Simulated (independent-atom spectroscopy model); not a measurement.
## Microprobe k-ratios of GeAs₂

Material: GeAs₂, density 4.887 g/cm³ (from a DFT-relaxed cell). Simulated microprobe data: single-scattering Monte Carlo (8000 tracks, Dirac elastic cross sections, Joy-Luo stopping), k-ratios against notional pure-element standards, absorption on the way out, no fluorescence or Coster-Kronig feeding. H to Be give no line.

Beam 10 keV at normal incidence, take-off angle 40°.

```
 line  mass share (%)  k-ratio  k / mass fraction  escaping fraction  mean depth (nm)
Ge Lα            32.6    0.322               0.99               0.83              190
As Lα            67.4    0.540               0.80               0.69              190
```

Run: 0.40 s of CPU time on 1 thread of Intel(R) Xeon(R) Processor @ 2.60GHz (shared host), peak memory 0.87 GiB. The time includes the standards where they had not yet been cached.
